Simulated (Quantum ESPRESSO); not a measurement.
```
LiTaF6
1.0
    2.58467     1.49226     4.52600
   -2.58467     1.49226     4.52600
    0.00000    -2.98452     4.52600
Li Ta F
1 1 6
Direct
  0.50000   0.50000   0.50000
  0.00000   0.00000   0.00000
  0.64967   0.24539   0.86097
  0.35033   0.75461   0.13903
  0.86097   0.64967   0.24539
  0.13903   0.35033   0.75461
  0.24539   0.86097   0.64967
  0.75461   0.13903   0.35033
```
Geometry: a computed entry of the Materials Project; it was not checked against measured cells. It is LiTaF6 in R-3; whether this form has been observed was not checked. Stability against distortions was not tested. The run has no spin polarisation.

A lattice sum over point charges, one formal value an element (Li +1, Ta +5, F -1), with no Sternheimer factor, costs far less than a self-consistent run. Taken along the main axis of each site's self-consistent tensor, it gives:

```csv
site,"V along that axis, point charges (a.u.)"
Ta (atom 2),-0.001
"F (atoms 3, 4, 5, 6, 7, 8)",0.208
```

How do the values of a PBE PAW density (pw.x of a modified build of Quantum ESPRESSO, JTH datasets) with the all-electron reconstruction of Petrilli and co-workers compare?


```tsv
site	Vzz, PAW (a.u.)	PAW over point charges
Ta	-0.057	–
F	0.514	2.5
```
  Cores are frozen. Against all-electron runs on small test molecules, this scheme's |Vzz| missed by −6 to +4 % (−29 % in KF) on F. Ta had no test against all-electron runs. Spin–orbit coupling is left out, a limit on Ta.
